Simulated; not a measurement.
The cell whose phonons are given is a generated cell of Cd: the first start was made by placing the elements on the sites of a structure type, and the end was not matched to a known phase here, so it may be hypothetical. Known forms of Cd include space group No. 194.

Phonons of a relaxed structure of Cd by density-functional perturbation theory (low response-accuracy setting, no LO–TO term) at Γ and zone-boundary points with q components 0 or ½ of the primitive reciprocal vectors. Computed with r2SCAN (plane waves to 500 eV, PAW, scalar-relativistic). Γ-centred k-mesh 16×16×16, Fermi–Dirac smearing 0.05 eV. The values are rounded to 5 cm⁻¹; in metals and narrow-gap cells they move by 10 % and more with mesh and smearing.

```yaml
crystal:
  lattice:
    - [2.94505, 0.00000, 0.00000]
    - [0.00000, 2.94505, 0.00000]
    - [0.00000, 0.00000, 2.94505]
  atoms:
    - { symbol: Cd, position: [0.50000, 0.50000, 0.50000] }
```

Space group Pm-3m (No. 221), AFLOW prototype A_cP1_221_a (A_h).

```tsv
q	wavenumbers (cm⁻¹; i marks imaginary)
Γ	0 (×3)
X (½, 0, 0)	20i (×2), 130
M (½, ½, 0)	50i, 120 (×2)
R (½, ½, ½)	110 (×3)
```

It is dynamically unstable: imaginary modes at X (½, 0, 0) (20i cm⁻¹), M (½, ½, 0) (50i cm⁻¹).

Following the mode at M (½, ½, 0): The pattern moves Cd by 1.00 (largest amplitude of each element, relative to the largest of all) and lowers the symmetry to P4/nmm (No. 129) in a cell of 2 atoms. On relaxation it does not go back: it reaches I4/mmm (No. 139), AFLOW prototype A_tI2_139_a (A_a), 0.15 eV/atom below the parent; volume -12.8 %.

Cd is taken in the tetragonal space group I4/mmm (No. 139), Pearson symbol tI2. Conventional cell: a = 3.9103 Å, b = 3.9103 Å, c = 2.9135 Å, α = 90.00°, β = 90.00°, γ = 90.00°. Cd on 2a has 2 Cd at 2.914 Å and 8 Cd at 3.125 Å. (Neighbours: up to the widest gap in distance over summed covalent radii, below 1.35, at either atom.)
(The calculation used a cell of 1 atom; values per cell refer to that cell.)

Following the mode at X (½, 0, 0) (one member of a degenerate set): The pattern moves Cd by 1.00 (largest amplitude of each element, relative to the largest of all) and lowers the symmetry to Pmma (No. 51) in a cell of 2 atoms. On relaxation it does not go back: it reaches P6/mmm (No. 191), AFLOW prototype A_hP1_191_a (A_f, as in Sn), 0.07 eV/atom below the parent; volume -5.3 %.

```cif
data_Cd
_chemical_formula_sum 'Cd1'
_space_group_name_H-M_alt 'P6/mmm'
_space_group_IT_number 191
_space_group_name_Hall '-P 6 2'
_cell_length_a 2.95500
_cell_length_b 2.95500
_cell_length_c 3.19903
_cell_angle_alpha 90.000
_cell_angle_beta 90.000
_cell_angle_gamma 120.000
loop_
_atom_site_label
_atom_site_type_symbol
_atom_site_symmetry_multiplicity
_atom_site_Wyckoff_symbol
_atom_site_fract_x
_atom_site_fract_y
_atom_site_fract_z
_atom_site_occupancy
Cd1 Cd 1 b 0.00000 0.00000 0.50000 1
```

No spin polarisation in the result.
